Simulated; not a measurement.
Q: Free-standing sheets of FGe2, diamond (111) sheet of 2 bilayers layer and VAs4Si2, MA2Z4 (prismatic core, outer Z over the empty site)-type layer are relaxed with the unnamed program at the r²SCAN+D4 level (PAW). Aligned at the vacuum level, what band offsets and what type of junction result?

A: FGe2: VBM -7.23, CBM -6.77 eV; VAs4Si2: VBM -5.31, CBM -5.16 eV. Valence offset 1.92 eV (VAs4Si2 higher), conduction offset 1.61 eV (FGe2 lower): type III (broken gap).

Mismatch of the primitive lattice constants: 4.062 against 3.613 Å, 12.4 %.

Natural alignment of Kohn–Sham levels: no interface dipole, strain or quasiparticle shift.

Spin orders computed, not proven ground states: VAs4Si2, MA2Z4 (prismatic core, outer Z over the empty site)-type layer ferromagnetic. All cells were relaxed under the symmetry of their starts (and spin orders); stability against distortions was not tested throughout. Scalar-relativistic: spin–orbit coupling is off unless named, which matters more the heavier the elements. Constructed layers (a layer type filled with these elements): FGe2, diamond (111) sheet of 2 bilayers layer; VAs4Si2, MA2Z4 (prismatic core, outer Z over the empty site)-type layer.

Potentials: the later of the program's two PAW sets.
